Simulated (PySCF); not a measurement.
## C5H4F2O (SMILES C=C=C1CC(F)(F)O1): properties at several levels of theory

```csv
quantity,value,level,conditions
dipole moment,2.70 D,"PBE/def2-TZVP, PySCF",[1]
dipole moment,3.06 D,"ωB97X/def2-TZVP, PySCF",[1]
highest occupied level,-5.91 eV,"PBE/def2-TZVP, PySCF",[1]
highest occupied level,-9.50 eV,"ωB97X/def2-TZVP, PySCF",[1]
orbital gap,4.08 eV,"PBE/def2-TZVP, PySCF",[1]
orbital gap,10.87 eV,"ωB97X/def2-TZVP, PySCF",[1]
```

[1] gas phase, geometry B3LYP-D3(BJ)/def2-SVP.

Levels differ between rows, so values are not all on one footing.
